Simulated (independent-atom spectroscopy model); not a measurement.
X-ray reflectivity of ZrO₂ / GaN / Nb / AlN / Si

Model calculation of the specular X-ray reflectivity by Parratt recursion with Névot-Croce roughness and Henke factors; no beam divergence or background; θ is the grazing angle of incidence, not 2θ. Photon energy 8047.8 eV; layers from the top.

```
layer  density (g/cm³)  thickness (nm)  roughness of its top (nm)
 ZrO₂             5.66            4.92                       0.11
  GaN             6.09            31.4                       0.18
   Nb             7.67            41.2                       0.31
  AlN             3.23            2.86                       0.85
   Si             2.33       substrate                       0.78
```

(θ (°), log₁₀ R): (0.060, -0.01), (0.070, -0.01), (0.080, -0.01), (0.090, -0.01), (0.100, -0.01), (0.110, -0.01), (0.120, -0.01), (0.130, -0.01), (0.140, -0.02), (0.150, -0.02), (0.160, -0.02), (0.170, -0.02), (0.180, -0.02), (0.190, -0.02), (0.200, -0.03), (0.210, -0.03), (0.220, -0.03), (0.230, -0.03), (0.240, -0.03), (0.250, -0.04), (0.260, -0.04), (0.270, -0.04), (0.280, -0.05), (0.290, -0.05), (0.300, -0.06), (0.310, -0.07), (0.320, -0.09), (0.330, -0.13), (0.340, -0.27), (0.350, -1.34), (0.360, -0.34), (0.370, -0.42), (0.380, -1.19), (0.390, -1.70), (0.400, -1.07), (0.410, -0.81), (0.420, -1.00), (0.430, -1.29), (0.440, -1.30), (0.450, -1.78), (0.460, -2.27), (0.470, -1.46), (0.480, -1.40), (0.490, -1.63), (0.500, -1.62), (0.510, -1.46), (0.520, -1.58), (0.530, -2.14), (0.540, -2.64), (0.550, -1.99), (0.560, -1.89), (0.570, -2.09), (0.580, -2.10), (0.590, -1.82), (0.600, -1.73), (0.610, -1.89), (0.620, -2.35), (0.630, -2.71), (0.640, -2.36), (0.650, -2.27)

The reflectivity stays below one half from 0.35° on. Away from its ends the grid shows 7 minima deeper than 0.02 in log₁₀ R, and log₁₀ R is -2.3 at 0.65°.
